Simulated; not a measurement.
How far is this MnNi3 from the hull?

Level of theory: DFT PBE, scalar-relativistic, plane waves, PAW. All cells share a 420 eV cutoff and Γ-centred k meshes spaced at most about 0.3 Å⁻¹ (about 0.25 or finer for metals, 2π included). Spin is collinear.

Formation energies are uncorrected and refer to the elements' standard structures at the same level.

Temperature and zero-point effects are left out. The magnetic state reached may not be the lowest.

The competitors are the elements and 2 reference phases of this chemical system (from databases or known types: MnNi, MnNi3), relaxed at the same level; other known phases may be missing.

The candidate was reached from: random cell.

```
CELL_PARAMETERS angstrom
4.72358 0.00000 0.00000
-2.36179 4.09074 0.00000
0.00000 0.00000 2.42239
ATOMIC_POSITIONS crystal
Mn 0.00000 0.00000 0.50000
Ni 0.50000 0.50000 0.00000
Ni 0.50000 0.00000 0.00000
Ni 0.00000 0.50000 0.00000
```

Problem. Where does it stand against these competitors?

Solution. Not the lowest form: another structure of the same formula lies lower. Its formation energy is 0.186 eV/atom. The lowest competing phase at this composition is this:

```tsv
phase	space group	source	share of atoms	ΔE_f (eV/atom)
MnNi3	Pm-3m (No. 221)	Materials Project	1.0000	-0.102
```

The candidate lies 0.29 eV/atom above this phase. The candidate matches no cell in the subsets of the Crystallography Open Database and the Materials Project at hand. The margin is far too high for a likely synthesis. It carries parallel moments up to 2.8 μB.
